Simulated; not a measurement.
Polymorphs of CsCl, each relaxed with PBEsol in a plane-wave PAW code:

A: rock salt (Fm-3m)
a = b = c = 6.8981 Å, α = β = γ = 90.00°

```csv
atom,site,symmetry,x,y,z
Cs,4a,m-3m,0.0000,0.0000,0.0000
Cl,4b,m-3m,0.5000,0.5000,0.5000
```

B: CsCl type (Pm-3m)
a = 4.069 Å, b = 4.069 Å, c = 4.069 Å, α = 90.00°, β = 90.00°, γ = 90.00°

| atom | site | symmetry | x | y | z |
|---|---|---|---|---|---|
| Cs | 1a | m-3m | 0.0000 | 0.0000 | 0.0000 |
| Cl | 1b | m-3m | 0.5000 | 0.5000 | 0.5000 |

### Question
Rank these by energy per atom at 0 K (lowest first), as PBEsol gives it.

### Answer
A (+0 meV/atom), B (+13 meV/atom)

### Question
Give each one's gap.

### Answer
A 4.89 eV; B 5.23 eV.

Not the usual ambient phase: A. All cells were relaxed under the symmetry of their starts (and spin orders); stability against distortions was not tested throughout. Scalar-relativistic: spin–orbit coupling is off unless named, which matters more the heavier the elements.

Energies hold the estimated change up to a 700 eV cutoff; steps of a few meV lie near the error of the meshes.

Potentials: the earlier of the program's two PAW sets. The files were generated under PBE; for other functionals the program regenerates the frozen cores, and for LDA and PBEsol the local potential too.
